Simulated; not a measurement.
## AcSb (WC-type structure): what the numbers say

Method: PBE, scalar-relativistic; no spin polarisation; PAW, 600 eV, Γ-centred 8×8×8 mesh, 0.05 eV Gaussian smearing. The datasets are the program's generated set soft_2.

The cell came from substitution into a structure type; whether the compound takes it is for experiment to say.

The relaxed structure (symmetry read at 0.01 Å). Symmetry: P-6m2, No. 187, hexagonal system. Conventional cell: a = 4.639 Å, b = 4.639 Å, c = 4.260 Å, α = 90.00°, β = 90.00°, γ = 120.00°. Ac (site symmetry -6m2) is surrounded by 6 Sb at 3.42 Å. Sb (site symmetry -6m2) has 6 Ac at 3.42 Å as nearest neighbours. (Neighbours are counted to 15 % beyond the shortest distance.)

Results at this level of theory:

* Volume: 39.69 Å³/atom
* Band gap: zero (semimetal)
* Density of states at the Fermi level: about 0.0004 states/(eV·atom) (so small a value isn't resolved on this mesh)
* Bader charges: Ac 1.59; Sb -1.59 e
* f electrons (orthogonalised atomic orbitals): Ac 0.40
* Formation energy from the elements (0 K, uncorrected): -1.02 eV/atom
* Bulk modulus (Birch–Murnaghan): 44 GPa
* Pressure derivative B0′: 4.0

Problem. Should it be a metal or an insulator?

Solution. Formal charges Ac³⁺, Sb³⁻ balance and leave closed shells on every ion, yet the run finds no gap: the anions' valence bands overlap the cations' empty bands. Semilocal functionals make gaps too small, by up to about 1 eV in such compounds, so the real crystal may have a narrow gap or be a semimetal.

Problem. How ionic is it?

Solution. Bader charges against formal ones: Ac +1.59 (+3), Sb −1.59 (−3). The cations give up 53 % of the formal charge; Bader charges stay under formal ones because the anions' density reaches into the cations' basins, the more so the higher the formal charge and the softer the anion.

Problem. How stiff is it, in energy terms?

Solution. B0·V0 = 44.3 GPa × 39.68 Å³ = 10.96 eV/atom sets the scale: near the minimum ΔE ≈ ½ B0 V0 x², with x = V/V0 − 1, and a pressure of 0.4 GPa squeezes the volume by about 1 %. At the ends of the curve: x = −5.5 % predicts 16.4 meV/atom and the run gives 18.1; x = +10.0 % predicts 55.1 meV/atom and the run gives 46.9. The curve is steeper than the parabola on the compressed side and flatter on the expanded side: the bulk modulus rises with pressure.

Scalar-relativistic only: spin–orbit splittings of the heavy atoms' levels are missing.

Wall times with 2 atoms in the input, where recorded: PBE fixed-volume relaxation (7 runs), 18 to 29 s each; PBE single point, 52 s. They ran on 2 threads of Arm Neoverse V1. Launch command: `dft run input.yaml --threads 2 --pin off --max-ram 3072MiB --backend cpu --events-out ev --progress --plain --runs-dir out`. This isn't a like-for-like benchmark. The hosts were shared with other jobs. The program was a development build.
